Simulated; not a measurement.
IrO₂:
```cif
data_Ir2O4
_chemical_formula_sum 'Ir2 O4'
_space_group_name_H-M_alt 'P42/mnm'
_space_group_IT_number 136
_space_group_name_Hall '-P 4n 2n'
_cell_length_a 4.47082
_cell_length_b 4.47082
_cell_length_c 3.15472
_cell_angle_alpha 90.000
_cell_angle_beta 90.000
_cell_angle_gamma 90.000
loop_
_atom_site_label
_atom_site_type_symbol
_atom_site_symmetry_multiplicity
_atom_site_Wyckoff_symbol
_atom_site_fract_x
_atom_site_fract_y
_atom_site_fract_z
_atom_site_occupancy
Ir1 Ir 2 a 0.00000 0.00000 0.00000 1
O1 O 4 f 0.30893 0.30893 0.00000 1
```

Relaxed at zero pressure with DFT-PBEsol with PAW potentials.

### Question
The volume is raised by 9 % and shape and atoms relax at that volume. What pressure results, and how do the axes share the change?

### Answer
-20.4 GPa; a 3.6 %, b 3.6 %, c 1.5 %; the energy rises by 66 meV/atom.

### Question
Give the new structure.

### Answer

Space group P4₂/mnm (No. 136); a = b = 4.6333 Å, c = 3.2018 Å, α = β = γ = 90.00°

```json
[
 {"atom": "Ir", "site": "2a", "symmetry": "m.mm", "x": "0.0000", "y": "0.0000", "z": "0.0000"},
 {"atom": "O", "site": "4f", "symmetry": "m.2m", "x": "0.3085", "y": "0.3085", "z": "0.0000"}
]
```

The phase is kept; no other phase was compared at this pressure.

Space group P4_2/mnm (rutile). The PBEsol relaxation kept the symmetry of its start. The run is not spin-polarised. Spin–orbit coupling is left out wherever it is not named.

Potentials: the earlier of the program's two PAW sets. The files were generated under PBE; for other functionals the program regenerates the frozen cores, and for LDA and PBEsol the local potential too.
